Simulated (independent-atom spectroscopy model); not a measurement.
**Tb₃SiCuSe₇: ion backscattering**

Material: Tb₃SiCuSe₇, density 6.701 g/cm³ (from a DFT-relaxed cell). Simulated ion backscattering from a thin film (Rutherford cross sections with L'Ecuyer screening, mean atomic weights, no energy loss or resonances); ideal resolution, and atoms about as light as the ion give no peak.

Conditions: 3 MeV ⁷Li ions, scattering angle 170°.

| energy (keV) | assignment | relative intensity | kinematic factor | cross section (b/sr) |
| --- | --- | --- | --- | --- |
| 1089 | Si | 1.4 | 0.3630 | 0.227 |
| 1932 | Cu | 6.6 | 0.6440 | 1.07 |
| 2106 | Se | 63.6 | 0.7021 | 1.49 |
| 2517 | Tb | 100.0 | 0.8392 | 5.46 |
